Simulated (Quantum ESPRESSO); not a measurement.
# Cd(HO)2 (changed cell): field gradients at the nuclei

```xyz
5
Lattice="3.5507 0.0000 0.0000 -1.7753 3.0750 0.0000 0.0000 0.0000 4.5501" Properties=species:S:1:pos:R:3 pbc="T T T"
Cd     0.0000     0.0000     0.0000
H      1.7753     1.0250     2.4797
H      0.0000     2.0500     2.0704
O      1.7753     1.0250     3.4535
O      0.0000     2.0500     1.0966
```
The cell was made here from a computed Materials Project entry: strained by -2 % along the unique axis and by +1 % across it, atoms relaxed (PBE without dispersion, pw.x of a modified build of Quantum ESPRESSO, symmetry kept). The parent is Cd(HO)2 in P-3m1; whether this form has been observed was not checked. Stability against distortions was not tested.

Principal values are ordered |Vxx| ≤ |Vyy| ≤ |Vzz|, η = (Vxx − Vyy)/Vzz, and C_Q = eQVzz/h is given by its size. Cores are frozen. Against all-electron runs on small test molecules, this scheme's |Vzz| missed by −3 to +1 % on H, −2 to +6 % on O. Cd had no test against all-electron runs.

Quadrupole moments taken as inputs (sizes, barn, from the tables of PySCF and pymatgen): ²H 0.00286, ¹⁷O 0.0256.

What do the calculations give at each independent site (field gradients by a PBE PAW density (pw.x of Quantum ESPRESSO, JTH datasets) with the all-electron reconstruction of Petrilli and co-workers, 30 Ha, k-mesh 7×7×5 through Γ)?


| site | site symmetry | Vzz (10²¹ V/m²) | η_Q | ∣C_Q∣ (MHz) |
|---|---|---|---|---|
| Cd (atom 1) | -3m | 4.62 | 0.00 | – |
| H (atoms 2, 3) | 3m | 4.14 | 0.00 | 0.29 (²H) |
| O (atoms 4, 5) | 3m | 10.76 | 0.00 | 6.66 (¹⁷O) |
